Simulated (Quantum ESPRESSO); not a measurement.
Field gradients of MgCl₂ from PBE PAW (JTH datasets; density from pw.x of a modified build of Quantum ESPRESSO, gradients reconstructed from it by a script), 25 Ha, k-mesh 7×7×4 through Γ:

```
CELL_PARAMETERS angstrom
      3.66256     0.00000     0.00000
     -1.83128     3.17187     0.00000
      0.00000     0.00000     5.89760
ATOMIC_POSITIONS crystal
  Mg 0.00000 0.00000 0.00000
  Cl 0.33333 0.66667 0.23175
  Cl 0.66667 0.33333 0.76825
```
The cell was made here from a computed Materials Project entry: strained by -1 % along the unique axis and by +0.5 % across it, atoms relaxed (PBE without dispersion, pw.x of Quantum ESPRESSO, symmetry kept). The parent is MgCl2 in P-3m1; whether this form has been observed was not checked. Stability against distortions was not tested. The layers lie 3.2 Å apart; this gap hangs on dispersion, and neither it nor the stacking was checked against the measured crystal.

Vzz is the sum of three terms, each taken along its main axis: the smooth valence density, the ions (nucleus and frozen core) with the augmentation charges of all other spheres, and the all-electron minus smooth density in the atom's own sphere. The split hangs on the datasets.  Cores are frozen. Against all-electron runs on small test molecules, this scheme's |Vzz| missed by −3 to −9 % on Cl. Mg had no test against all-electron runs.

| site | smooth valence density | ions and other spheres | own sphere | Vzz (a.u.) |
|---|---|---|---|---|
| Mg (atom 1) | 0.119 | -0.117 | … | … |
| Cl (atoms 2, 3) | -0.001 | -0.013 | … | … |

Complete the blanks.


- Mg (atom 1), own sphere: 0.037
- Mg (atom 1), Vzz (a.u.): 0.039
- Cl (atoms 2, 3), own sphere: -0.238
- Cl (atoms 2, 3), Vzz (a.u.): -0.252
